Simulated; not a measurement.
B$_{2}$Ir in space group P6_3/mmc (No. 194; Ir on 2c, B on 4f) at seven volumes, DFT-r²SCAN with PAW potentials, shape and atoms relaxed at each. One row is withheld.

| V (Å³/atom) | P (GPa) |
|---|---|
| 8.642 | 29.62 |
| 8.927 | ? |
| 9.212 | 8.78 |
| 9.497 | 0.00 |
| 9.782 | -7.49 |
| 10.067 | -14.34 |
| 10.352 | -20.24 |

Question: Fit the shown pressures and predict the withheld one.

Answer: Third-order Birch–Murnaghan: P = (3/2)B₀(x^(7/2) − x^(5/2))[1 + (3/4)(B′ − 4)(x − 1)] with x = (V₀/V)^(2/3). Least squares on the six rows gives V₀ = 9.500 Å³/atom, B₀ = 270.3 GPa, B′ = 3.14. At V = 8.927, x = 1.0423 and P = 18.52 GPa. The run itself gave 18.61 GPa.

The start of the workflow was typed in or built on a structure type; neither database checked (COD, Materials Project) lists it. Whether it is the stable phase at ambient conditions was not checked. Symmetry was held in the r²SCAN relaxation; whether a distortion lowers the energy is not shown. No spin polarisation was allowed. Spin–orbit coupling is left out wherever it is not named.

Potentials: the earlier of the program's two PAW sets. The files were generated under PBE; for other functionals the program regenerates the frozen cores, and for LDA and PBEsol the local potential too.
